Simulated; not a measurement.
AlCo (CsCl type, Pm-3m) at seven volumes, DFT-r²SCAN with PAW potentials, scaled uniformly. One row is withheld.

```csv
V (Å³/atom),P (GPa)
10.248,22.51
10.586,13.72
10.924,6.22
11.262,0.00
11.600,-5.45
11.937,?
12.275,-13.74
```

Task: Fit the shown pressures and predict the withheld one.

Result: P = (3/2)B₀(x^(7/2) − x^(5/2))[1 + (3/4)(B′ − 4)(x − 1)] with x = (V₀/V)^(2/3). Least squares on the six rows gives V₀ = 11.259 Å³/atom, B₀ = 193 GPa, B′ = 4.53. At V = 11.937, x = 0.9618 and P = -9.89 GPa. The run itself gave -10.09 GPa.

The cell was relaxed with r²SCAN under the symmetry of its start. It ended weakly ferromagnetic (about 0.1 μB per cell), the only order run, not a proven ground state. Real, well-ordered AlCo is non-magnetic. The cell computed holds one magnetic atom, so no antiferromagnetic order was within reach. Other orbital occupations within this spin state were not tried.

Potentials: the later of the program's two PAW sets.
